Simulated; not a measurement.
The relaxed structure here is a generated cell of Sr: the first start was made by placing the elements on the sites of a structure type, and the end was not matched to a known phase here, so it may be hypothetical. Known forms of Sr include space group No. 225.

A relaxed structure of Sr. Space group Pm-3m (No. 221), simple cubic type. These are r2SCAN (plane waves to 500 eV, PAW, scalar-relativistic) values and carry that method's errors.

```xyz
1
Lattice="3.8087 0.0000 0.0000 0.0000 3.8087 0.0000 0.0000 0.0000 3.8087" Properties=species:S:1:pos:R:3 pbc="T T T"
Sr     0.0000     0.0000     0.0000
```

```json
{
 "volume_per_atom": "55.25 Å³",
 "band_gap": "no gap (metallic)",
 "Density of states at the Fermi level": "about 0.58 states/eV/atom (0.05 eV Fermi–Dirac broadening, 12×12×12 k-mesh)",
 "shortest_distances": "Sr–Sr 3.81 Å",
 "k-mesh": "12×12×12"
}
```

The run was made without spin polarisation.

The run could not lose the symmetry of its start, so the end can be a saddle point.
